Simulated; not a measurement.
The relaxed structure here is a generated cell of SiMo2: the first start was made by a random draw of sites in a space group, and the end was not matched to a known phase here, so it may be hypothetical.

A relaxed structure of SiMo$_{2}$. Space group C222 (No. 21). All values below come from r2SCAN (plane waves to 500 eV, PAW, scalar-relativistic).

```xyz
9
Lattice="3.1991 -4.0310 0.0000 3.1991 4.0310 0.0000 0.0000 0.0000 5.9682" Properties=species:S:1:pos:R:3 pbc="T T T"
Mo     2.1582    -0.8698     4.0022
Mo     4.2401     0.8698     4.0022
Mo     2.1582     0.8698     1.9661
Mo     4.2401    -0.8698     1.9661
Mo     1.5996     2.0155     4.9777
Mo     1.5996    -2.0155     0.9905
Si     3.1991     0.0000     0.0000
Si     3.1991    -2.8448     2.9841
Si     3.1991     2.8448     2.9841
```

| Item | Value |
|---|---|
| Volume per atom | 17.10 Å³ |
| Band gap | zero (metallic) |
| Density of states at the Fermi level | about 0.83 states/eV/atom (0.05 eV Fermi–Dirac broadening, 9×9×8 k-mesh) |
| Shortest distances | Si–Si 2.37 Å; Mo–Si 2.39 Å; Mo–Mo 2.55 Å |
| k-mesh | 9×9×8 |

Band energies at high-symmetry points (eV from the Fermi level; labels of this space group; no spin-orbit coupling), from −5 eV up to 1.9 eV:

```
point                                                                                                                                                       energies
-----  -------------------------------------------------------------------------------------------------------------------------------------------------------------
Γ          -4.80 -4.37 -4.07 -3.92 -3.49 -3.14 -2.96 -2.89 -2.58 -2.03 -2.03 -1.89 -1.47 -1.31 -0.79 -0.73 -0.69 -0.44 -0.41 0.31 0.51 0.69 0.70 1.36 1.58 1.74 1.83
Y          -4.79 -4.43 -4.19 -3.51 -3.38 -2.90 -2.82 -2.62 -2.48 -2.10 -2.05 -2.04 -2.02 -1.71 -1.61 -1.06 -0.68 -0.33 -0.08 0.07 0.13 0.54 0.67 1.18 1.36 1.57 1.62
C0               -4.13 -4.11 -3.60 -3.46 -2.99 -2.73 -2.73 -2.67 -2.46 -2.16 -1.92 -1.76 -1.42 -1.39 -0.99 -0.77 -0.33 -0.08 0.04 0.06 0.39 0.71 1.18 1.23 1.57 1.83
Σ0               -4.13 -4.11 -3.60 -3.46 -2.99 -2.73 -2.73 -2.67 -2.46 -2.16 -1.92 -1.76 -1.42 -1.39 -0.99 -0.77 -0.33 -0.08 0.04 0.06 0.39 0.71 1.18 1.23 1.57 1.83
Z      -4.58 -4.21 -4.20 -3.91 -3.90 -3.81 -3.10 -2.64 -2.50 -2.14 -1.98 -1.66 -1.31 -1.08 -0.91 -0.82 -0.34 -0.21 0.19 0.54 0.55 0.73 1.17 1.19 1.54 1.57 1.81 1.90
A0          -4.81 -4.28 -4.09 -3.76 -3.39 -3.35 -3.00 -2.89 -2.71 -2.50 -2.23 -2.20 -1.60 -1.32 -1.27 -0.83 -0.69 -0.52 0.00 0.12 0.43 0.50 0.66 1.23 1.33 1.76 1.76
E0          -4.81 -4.28 -4.09 -3.76 -3.39 -3.35 -3.00 -2.89 -2.71 -2.50 -2.23 -2.20 -1.60 -1.32 -1.27 -0.83 -0.69 -0.52 0.00 0.12 0.43 0.50 0.66 1.23 1.33 1.76 1.76
T                      -4.30 -4.02 -3.68 -3.13 -3.07 -3.05 -2.97 -2.84 -2.82 -2.58 -1.75 -1.64 -1.46 -1.46 -0.69 -0.67 -0.41 0.00 0.03 0.31 0.58 0.65 1.28 1.29 1.70
```

No spin polarisation in the result.

The run could not lose the symmetry of its start, so the end can be a saddle point.
